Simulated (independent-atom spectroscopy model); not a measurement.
**X-ray reflectivity of Al₂O₃ / Ni / MgO**

Model calculation of the specular X-ray reflectivity by Parratt recursion with Névot-Croce roughness and Henke factors; no beam divergence or background; θ is the grazing angle of incidence, not 2θ. Photon energy 10000 eV; layers from the top.

| layer | density (g/cm³) | thickness (nm) | roughness of its top (nm) |
| --- | --- | --- | --- |
| Al₂O₃ | 3.82 | 18.3 | 0.66 |
| Ni | 7.87 | 2.68 | 0.85 |
| MgO | 3.58 | substrate | 0.43 |

```
θ (°)  log₁₀ R
 0.09     0.00
 0.13     0.00
 0.17    -0.01
 0.21    -0.02
 0.25    -0.41
 0.29    -1.20
 0.33    -0.90
 0.37    -1.47
 0.41    -2.23
 0.45    -1.58
 0.49    -1.65
 0.53    -2.24
 0.57    -2.65
 0.61    -2.18
 0.65    -2.22
 0.69    -2.70
 0.73    -3.29
 0.77    -2.81
 0.81    -2.76
 0.85    -3.14
 0.89    -3.97
 0.93    -3.51
 0.97    -3.34
 1.01    -3.64
 1.05    -4.64
 1.09    -4.23
 1.13    -3.93
 1.17    -4.18
 1.21    -5.28
 1.25    -4.77
 1.29    -4.40
 1.33    -4.63
 1.37    -5.56
 1.41    -5.08
 1.45    -4.72
 1.49    -4.88
 1.53    -5.50
 1.57    -5.36
 1.61    -5.02
 1.65    -5.10
```

The reflectivity stays below one half from 0.25° on. Away from its ends the grid shows 9 minima deeper than 0.02 in log₁₀ R, and log₁₀ R is -5.1 at 1.65°.
